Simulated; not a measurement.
### Question
Each is relaxed and computed with PBE (plane waves, PAW). Which is the only one with a gap?
(A) GePt, Pnma (Ge on 4c, Pt on 4c)
(B) GeS, Pnma (Ge on 4c, S on 4c)
(C) WC, Pnma (W on 4c, C on 4c)
(D) NiGe, Pnma (Ni on 4c, Ge on 4c)

### Answer
B, GeS, Pnma (Ge on 4c, S on 4c). GeS: gap 0.80 eV (indirect); NiGe: metal; GePt: metal; WC: metal. Constructed cells (a structure type filled with these elements, in neither database checked): WC, Pnma (W on 4c, C on 4c). The GeS cell is constructed too (the MnP structure type filled with Ge and S, then relaxed): it shares the space group Pnma with the layered ambient phase of GeS but is another structure, so its gap is not that of ordinary GeS. Also not the usual ambient phase: WC, Pnma (W on 4c, C on 4c). All cells were relaxed under the symmetry of their starts (and spin orders); stability against distortions was not tested throughout. Rows with no word on spin ran without spin polarisation. Spin–orbit coupling is left out wherever it is not named.

Potentials: the later of the program's two PAW sets.
